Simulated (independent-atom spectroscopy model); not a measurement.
Calculated for a thin film: kinematic factor at the mean atomic weight, Rutherford cross section in the laboratory frame with L'Ecuyer screening, area = atoms × cross section. Energy loss, isotope splitting and nuclear resonances are left out, resolution is ideal, and atoms about as light as the ion give no peak. Conditions: 1.5 MeV ⁴He ions, scattering angle 160°.

Problem. Which composition gives this spectrum?

```csv
energy (keV),relative intensity
1219,82.8
1354,100.0
```

In this model the signal per atom, relative to the largest, is 0.276 for the peak at 1219, 1.00 for the peak at 1354.

A. Eu₅As₄
B. EuAs₃
C. Eu₅As₃
D. Eu₄As₃

Solution. B. Assignments: 1219 As, 1354 Eu. Intensity over signal per atom gives As 82.8/0.276 ≈ 300, Eu 100.0/1.00 ≈ 100, in the ratio 3 : 1.
